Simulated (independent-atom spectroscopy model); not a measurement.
## EuIn₂Ge₄Ir₄: ion backscattering

Material: EuIn₂Ge₄Ir₄, density 11.019 g/cm³ (from a DFT-relaxed cell). Calculated for a thin film: kinematic factor at the mean atomic weight, Rutherford cross section in the laboratory frame with L'Ecuyer screening, area = atoms × cross section. Energy loss, isotope splitting and nuclear resonances are left out, resolution is ideal, and atoms about as light as the ion give no peak.

Input settings:

```yaml
task: "rbs"
elements: ["Eu", "In", "Ge", "Ir"]
counts: [1, 2, 4, 4]
density: 11.019   # g/cm^3
ion: "Li"
ion_energy: 2.0   # MeV
scattering_angle: 170   # deg
```

Conditions: 2 MeV ⁷Li ions, scattering angle 170°.

```
energy (keV)  assignment  relative intensity  kinematic factor  cross section (b/sr)
        1361          Ge                17.3            0.6807                  2.95
        1569          In                20.4            0.7844                  6.96
        1665          Eu                16.8            0.8324                  11.5
        1730          Ir               100.0            0.8651                  17.1
```

Question: How do the shares of the listed intensity compare with the atomic fractions?

Answer: Ir: 64.7 % of the intensity, 36.4 % of the atoms; In: 13.2 % of the intensity, 18.2 % of the atoms; Ge: 11.2 % of the intensity, 36.4 % of the atoms; Eu: 10.9 % of the intensity, 9.1 % of the atoms. The Rutherford cross section grows roughly as Z².
